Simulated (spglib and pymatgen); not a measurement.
# SrIr₂: one structure

```cif
data_Ir16Sr8
_chemical_formula_sum 'Sr8 Ir16'
_space_group_name_H-M_alt 'Fd-3m :1'
_space_group_IT_number 227
_space_group_name_Hall 'F 4d 2 3 -1d'
_cell_length_a 7.71103
_cell_length_b 7.71103
_cell_length_c 7.71103
_cell_angle_alpha 90.000
_cell_angle_beta 90.000
_cell_angle_gamma 90.000
loop_
_atom_site_label
_atom_site_type_symbol
_atom_site_symmetry_multiplicity
_atom_site_Wyckoff_symbol
_atom_site_fract_x
_atom_site_fract_y
_atom_site_fract_z
_atom_site_occupancy
Sr1 Sr 8 a 0.00000 0.00000 0.00000 1
Ir1 Ir 16 d 0.62500 0.62500 0.62500 1
```

Q: List the strongest reflections for Cu Kα radiation (λ = 1.54184 Å).

A: Simulated powder pattern, Cu Kα, λ = 1.54184 Å (kinematic, ideal powder, no thermal factors, no anomalous dispersion; the 30 strongest lines at most, above 1 %, up to 2θ = 90°):

```tsv
2θ (°)	I/Imax (%)	hkl
19.94	44	(111)
32.85	9.4	(220)
38.73	100	(311)
40.53	67	(222)
47.14	20	(400)
51.67	12	(331)
58.65	3.5	(422)
62.60	33	(511)+(333)
68.88	33	(440)
72.52	9.0	(531)
78.44	1.5	(620)
81.93	12	(533)
83.08	27	(622)
87.68	5.0	(444)
```

Coordinates from mp-318 of the Materials Project (computed, not measured). Worked out with spglib and pymatgen to 0.01 Å.
